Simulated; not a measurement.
Simulated powder pattern, Fe Kα, λ = 1.93735 Å (kinematic, ideal powder, no thermal factors, no anomalous dispersion; the 30 strongest lines at most, above 1 %, up to 2θ = 90°):

```json
[
 {"2θ (°)": "32.25", "d (Å)": "3.488", "I/Imax (%)": "36"},
 {"2θ (°)": "37.41", "d (Å)": "3.021", "I/Imax (%)": "100"},
 {"2θ (°)": "53.94", "d (Å)": "2.136", "I/Imax (%)": "74"},
 {"2θ (°)": "64.25", "d (Å)": "1.822", "I/Imax (%)": "18"},
 {"2θ (°)": "67.48", "d (Å)": "1.744", "I/Imax (%)": "26"},
 {"2θ (°)": "79.79", "d (Å)": "1.510", "I/Imax (%)": "13"},
 {"2θ (°)": "88.68", "d (Å)": "1.386", "I/Imax (%)": "8.7"}
]
```

The pattern belongs to a structure relaxed with the unnamed program at the LDA level (PAW).

Which compound is it?
A. W2C, P-3m1 (C on 1a, W on 2d)
B. Cs, bcc (W type)
C. PbSe, rock salt
D. TiC, rock salt

C, PbSe, rock salt

Give the lattice parameters.

a = 6.041 Å.

Space group Fm-3m (rock salt). Symmetry was held in the LDA relaxation; of distortions, only those at the zone centre were tested. Spin–orbit coupling is left out wherever it is not named.

Potentials: the later of the program's two PAW sets.
